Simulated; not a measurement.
Values for one crystal, relaxed and computed with plane-wave PAW PBE; other levels are named.

Volume per atom: 34.33 Å³
Electronic character: metallic (no gap)
Bulk modulus (Birch–Murnaghan fit): 47.1 GPa
Density of states at the Fermi level: 0.82 states/eV per atom (mean over ±0.08 eV)
Pressure derivative B′: 4.8
Formation energy from the elements (no fitted shifts): -71 meV/atom

Q: Pick the material that matches.
A. MoN, rock salt
B. TaSi, rock salt
C. TiGe, rock salt
D. BiTe, rock salt

A: D, BiTe, rock salt

Space group Fm-3m (rock salt). The workflow started from an entry of the Crystallography Open Database (COD), which files this formula under 2 space groups. Whether it is the stable phase at ambient conditions was not checked. Symmetry was held in the PBE relaxation; whether a distortion lowers the energy is not shown. With an odd number of electrons in the cell and no spin polarisation, the count alone makes it a metal. The references are the lowest solids computed at this level, not always the standard phases. Scalar-relativistic: spin–orbit coupling is off unless named, which matters more the heavier the elements.

Potentials: the later of the program's two PAW sets.
